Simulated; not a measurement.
Ta$_{2}$O$_{5}$:
```yaml
crystal:
  lattice:
    - [3.83932, 0.00000, 0.00000]
    - [0.00000, 3.85882, 0.00000]
    - [-1.91710, 0.00000, 6.50126]
  atoms:
    - { symbol: Ta, position: [0.64616, 0.00000, 0.79225] }
    - { symbol: Ta, position: [0.35384, 0.00000, 0.20775] }
    - { symbol: O, position: [0.64990, 0.50000, 0.79913] }
    - { symbol: O, position: [0.35010, 0.50000, 0.20087] }
    - { symbol: O, position: [0.18523, 0.00000, 0.87028] }
    - { symbol: O, position: [0.81477, 0.00000, 0.12972] }
    - { symbol: O, position: [0.50000, 0.00000, 0.50000] }
```

Relaxed with PBEsol. Special points in fractions of this cell's reciprocal vectors: Γ (0.000, 0.000, 0.000); Z (0.000, 0.500, 0.000); D (0.000, 0.500, 0.500); B (0.000, 0.000, 0.500); A (-0.500, 0.000, 0.500); E (-0.500, 0.500, 0.500); C2 (-0.500, 0.500, 0.000); Y2 (-0.500, 0.000, 0.000).

Task: List the band energies nearest the valence-band maximum at these points for DFT-PBEsol with PAW potentials.

Result: In eV from the valence-band maximum; about four levels below and three above (degenerate sets whole), none deeper than 8.9 eV; points with the same levels are listed once.

```tsv
k	below	above
Γ	-0.92 -0.81 -0.60 -0.59	2.21 2.64 2.82
Z	-2.39 -1.83 -1.67 -0.29	4.31 5.51 5.72
D	-2.26 -1.82 -1.35 -0.30	4.15 5.49 5.53
B	-0.91 -0.88 -0.78 -0.76	2.17 2.68 2.77
A	-1.16 -1.12 -0.94 -0.75	2.54 3.17 4.01
E	-1.97 -0.64 -0.11 0.00	3.25 5.06 5.63
```

Space group Cmmm. The workflow started from a Materials Project entry (that database holds measured and hypothetical structures alike); the Crystallography Open Database copy checked does not list it. COD files the formula under space group No. 49. Its standing as an ambient phase is unchecked. The PBEsol relaxation kept the symmetry of its start; phonons show weakly imaginary modes. No spin polarisation was allowed. Point labels and valley counts follow the cell and symmetry of the run, lower than the named group. Scalar-relativistic: spin–orbit coupling is off unless named, which matters more the heavier the elements.

Potentials: the earlier of the program's two PAW sets. The files were generated under PBE; for other functionals the program regenerates the frozen cores, and for LDA and PBEsol the local potential too.
